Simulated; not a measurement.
**WS₂: computed property card**

WS2:
```xyz
6
Lattice="6.2901 1.6054 0.0000 -6.2901 1.6054 0.0000 -2.3002 0.0000 5.2149" Properties=species:S:1:pos:R:3 pbc="T T T"
S      4.1483     1.6054     0.9524
S     -2.9142     1.6054     3.7390
S      0.6140     1.6054     1.4759
S     -6.4485     1.6054     4.2624
W     -3.9055     1.6054     1.5384
W      1.6054     1.6054     3.6765
```

Space group C2/m (No. 12); conventional cell a = 12.580 Å, b = 3.211 Å, c = 5.700 Å, α = γ = 90.00°, β = 113.80°.

Method: plane-wave PAW PBE+D3(BJ). Structure relaxed to zero pressure with the same functional. Other levels are named where they apply.

**Cell and energy**

| Property | Result |
|---|---|
| Volume per atom | 17.55 Å³ |
| Density | 7.82 g/cm³ |
| Formation energy from the elements (no fitted shifts) | -0.70 eV/atom |

**Electronic structure**

| Property | Value |
|---|---|
| Electronic character | metallic (no gap) |
| Density of states at the Fermi level | 0.38 states/eV per atom (mean over ±0.08 eV) |

**Magnetism**

| Item | Value |
|---|---|
| Magnetic order | non-magnetic (starting moments vanished) |

The start of the workflow was typed in or built on a structure type; neither database checked (COD, Materials Project) lists it. It is not the phase usual at ambient conditions (space group No. 194). The cell was relaxed with PBE+D3(BJ) under the symmetry of its start; whether a distortion lowers the energy is not shown. The workflow began spin-polarised and lost its moments. The references are the lowest solids computed at this level, not always the standard phases. Spin–orbit coupling is left out wherever it is not named.

Potentials: the earlier of the program's two PAW sets.
